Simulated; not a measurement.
# ²⁰⁹Bi NMR of the central transition in BiTe

Cell: an entry of the Crystallography Open Database (COD) whose atoms were relaxed with PBE, the cell held.

Space group P-3m1 (No. 164); a = 4.4220, c = 24.0500 Å, γ = 120.00°.

```
site  Wyckoff  site symmetry       x       y       z
 Bi1       2c            3m.  0.0000  0.0000  0.1248
 Bi3       2d            3m.  0.3333  0.6667  0.2916
 Bi5       2d            3m.  0.6667  0.3333  0.4650
 Te7       2d            3m.  0.3333  0.6667  0.0536
 Te9       2d            3m.  0.6667  0.3333  0.2087
Te11       2c            3m.  0.0000  0.0000  0.3636
```

One atom of each set is listed.

Level of theory: DFT, LDA, plane waves and PAW, scalar-relativistic, 420 eV cutoff, Γ-centred 11×11×2 k-points, Fermi–Dirac smearing 0.05 eV.

²⁰⁹Bi has I = 9/2 and Q = -516.0 mb (Pyykkö 2018); at 9.4 T its Larmor frequency is ν₀ = 65.4 MHz (from the bare nuclear moment; shielding lowers the observed one by a per cent or two). Only the quadrupole interaction is simulated: positions count from each site's isotropic chemical shift, and shift anisotropy, dipolar and J coupling are left out.

Simulated pattern of one Bi site (static powder, Gaussian broadening 40 kHz):

offset (kHz), height and a bar:
```
   -556.1          4 
   -517.5         80 ########################
   -478.9        100 ##############################
   -440.2         64 ###################
   -401.6         51 ###############
   -363.0         45 #############
   -324.3         40 ############
   -285.7         38 ###########
   -247.1         36 ##########
   -208.5         35 ##########
   -169.8         33 #########
   -131.2         33 #########
    -92.6         33 #########
    -53.9         32 #########
    -15.3         31 #########
     23.3         26 #######
     61.9         27 #######
    100.6         29 ########
    139.2         31 #########
    177.8         36 ##########
    216.4         45 #############
    255.1         71 #####################
    293.7         57 #################
    332.3          3
```

Question: Which |C_Q| and η does the pattern imply?

Answer: The pattern spans 799 kHz before broadening and its centre of gravity is at -153 kHz, which fixes P_Q; the places of the horns and steps fix η. That gives P_Q = 85.0 MHz, |C_Q| = 85.0 MHz and η = 0.00, the values that the calculation gives site Bi5 (3 Bi at 3.06 Å, 3 Te at 3.53 Å). The other sites have |C_Q| = 10.9, 33.0 MHz. The sign of C_Q can't be read from the pattern.

An axis of threefold or higher order runs through Bi5, so V_zz lies along it and η is zero.

Spin–orbit coupling is left out, which by the program's warning shifts gradients at and beside heavy atoms such as Bi by some per cent, and by up to a factor of two. Newer work puts Q(²⁰⁹Bi) near −420 mb, which would lower these couplings by about a fifth. With a gap of 0.16 eV under a smearing of 0.05 eV the band edges are partly filled, so small gradients can hang on the smearing and the k-mesh.

The run took 41 s of wall time (2.3 min of CPU time) and 1.9 GiB at its peak, on 4 threads of Intel Xeon Platinum 8259CL CPU @ 2.50GHz (Skylake/Cascade Lake) (x86_64; 16 cores open to the job, memory cap 8.0 GiB, no GPU), a shared host with a load of 0.5 a core.
